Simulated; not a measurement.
In$_{2}$O$_{3}$:
```yaml
crystal:
  lattice:
    - [2.75636, 1.59138, 4.84469]
    - [-2.75636, 1.59138, 4.84469]
    - [0.00000, -3.18277, 4.84469]
  atoms:
    - { symbol: In, position: [0.14255, 0.14255, 0.14255] }
    - { symbol: In, position: [0.85745, 0.85745, 0.85745] }
    - { symbol: In, position: [0.35745, 0.35745, 0.35745] }
    - { symbol: In, position: [0.64255, 0.64255, 0.64255] }
    - { symbol: O, position: [0.54580, 0.25000, 0.95420] }
    - { symbol: O, position: [0.45420, 0.75000, 0.04580] }
    - { symbol: O, position: [0.95420, 0.54580, 0.25000] }
    - { symbol: O, position: [0.04580, 0.45420, 0.75000] }
    - { symbol: O, position: [0.25000, 0.95420, 0.54580] }
    - { symbol: O, position: [0.75000, 0.04580, 0.45420] }
```

Relaxed with PBEsol.

Problem. Decompose the optical modes at the zone centre into irreducible representations, and say which are infrared and Raman allowed.

Solution. Point group -3m: Γ_opt = 2A1g + 2A1u + 3A2g + 2A2u + 5Eg + 4Eu. Infrared: A2u, Eu. Raman: A1g, Eg.

Problem. Assign frequencies (DFPT, PBEsol (plane waves, PAW); without the LO–TO term).

Solution. A2g 122, A1g 156, Eu 165, Eg 168, Eg 213, A1u 232, A2u 255, Eg 262, Eu 286, A2g 367, Eg 370, Eu 414, Eu 467, A2u 470, A1g 483, A1u 531, Eg 565, A2g 589 cm⁻¹.

Space group R-3c (corundum). The first step of the workflow began from a Materials Project structure, measured or hypothetical; the Crystallography Open Database files this formula in space group No. 167, but the cells were not matched. It is not the phase usual at ambient conditions (space group No. 206). The cell was relaxed with PBEsol under the symmetry of its start; phonons on a q-mesh show no instability.

Potentials: the earlier of the program's two PAW sets. The files were generated under PBE; for other functionals the program regenerates the frozen cores, and for LDA and PBEsol the local potential too.
